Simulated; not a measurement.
Ti$_{2}$F$_{2}$N:
```
CELL_PARAMETERS angstrom
      3.06112     0.00000     0.00000
     -1.53056     2.65101     0.00000
      0.00000     0.00000    36.00000
ATOMIC_POSITIONS crystal
  F  0.33333 0.66667 0.43575
  Ti 0.66667 0.33333 0.47041
  N  0.00000 0.00000 0.50000
  Ti 0.33333 0.66667 0.52959
  F  0.66667 0.33333 0.56425
```
The layer is periodic in x and y and isolated along z.

Relaxed with PBE.

**Question.** Tabulate the total density of states from PBE (plane waves, PAW).

**Answer.** States/eV per cell of 5 atoms, means over 0.25 eV bins, energy of the bin centre from the Fermi level.

| E (eV) | total |
|---|---|
| -7.85 | 6.77 |
| -7.60 | 5.21 |
| -7.35 | 8.77 |
| -7.10 | 9.23 |
| -6.85 | 13.21 |
| -6.60 | 1.38 |
| -6.35 | 0.00 |
| -6.10 | 2.34 |
| -5.85 | 4.75 |
| -5.60 | 3.20 |
| -5.35 | 8.56 |
| -5.10 | 4.73 |
| -4.85 | 0.43 |
| -4.60 | 0.00 |
| -4.35 | 0.00 |
| -4.10 | 0.00 |
| -3.85 | 0.00 |
| -3.60 | 0.00 |
| -3.35 | 0.00 |
| -3.10 | 0.00 |
| -2.85 | 0.00 |
| -2.60 | 0.00 |
| -2.35 | 0.06 |
| -2.10 | 0.97 |
| -1.85 | 1.07 |
| -1.60 | 1.19 |
| -1.35 | 1.38 |
| -1.10 | 1.77 |
| -0.85 | 1.02 |
| -0.60 | 1.60 |
| -0.35 | 1.78 |
| -0.10 | 1.34 |
| 0.15 | 2.10 |
| 0.40 | 1.82 |
| 0.65 | 1.79 |
| 0.90 | 2.01 |
| 1.15 | 5.48 |
| 1.40 | 9.03 |
| 1.65 | 9.96 |
| 1.90 | 7.75 |
| 2.15 | 2.69 |
| 2.40 | 2.46 |
| 2.65 | 1.56 |
| 2.90 | 2.98 |
| 3.15 | 3.93 |
| 3.40 | 3.60 |
| 3.65 | 3.27 |
| 3.90 | 2.68 |
| 4.15 | 2.91 |

Space group P-3m1 (M2XT2 MXene (fcc sites)-type). The layer was typed in or built on a layer type; whether it exists free-standing was not checked. The PBE relaxation kept the symmetry of its start; whether a distortion lowers the energy is not shown. The workflow began spin-polarised and lost its moments. The compound may be a true metal, but semilocal functionals without U, or a wrong spin order, can also close a gap.

Potentials: the later of the program's two PAW sets.
